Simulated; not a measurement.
BaGaSiH:
Space group P3m1 (No. 156); a = 4.210 Å, b = 4.210 Å, c = 5.033 Å, α = 90.00°, β = 90.00°, γ = 120.00°

```tsv
atom	site	symmetry	x	y	z
Ba	1a	3m.	0.0000	0.0000	0.9988
Ga	1c	3m.	0.6667	0.3333	0.5374
Si	1b	3m.	0.3333	0.6667	0.4570
H	1c	3m.	0.6667	0.3333	0.8805
```

Relaxed at zero pressure with LDA in a plane-wave PAW code.

Problem. The volume is raised by 9 % and shape and atoms relax at that volume. What pressure results, and how do the axes share the change?

Solution. -3.9 GPa; a 1.9 %, b 1.9 %, c 5.0 %; the energy rises by 23 meV/atom.

Problem. Give the new structure.

Solution. 
Space group P3m1 (No. 156); a = 4.290 Å, b = 4.290 Å, c = 5.283 Å, α = 90.00°, β = 90.00°, γ = 120.00°

```tsv
atom	site	symmetry	x	y	z
Ba	1a	3m.	0.0000	0.0000	0.9995
Ga	1c	3m.	0.6667	0.3333	0.5434
Si	1b	3m.	0.3333	0.6667	0.4568
H	1c	3m.	0.6667	0.3333	0.8740
```

The phase is kept; no other phase was compared at this pressure.

The first step of the workflow began from a Materials Project structure, measured or hypothetical; the Crystallography Open Database files this formula in space group No. 156, but the cells were not matched. Whether it is the stable phase at ambient conditions was not checked. Symmetry was held in the LDA relaxation; phonons on a q-mesh show no instability. Scalar-relativistic: spin–orbit coupling is off unless named, which matters more the heavier the elements.

Potentials: the later of the program's two PAW sets.
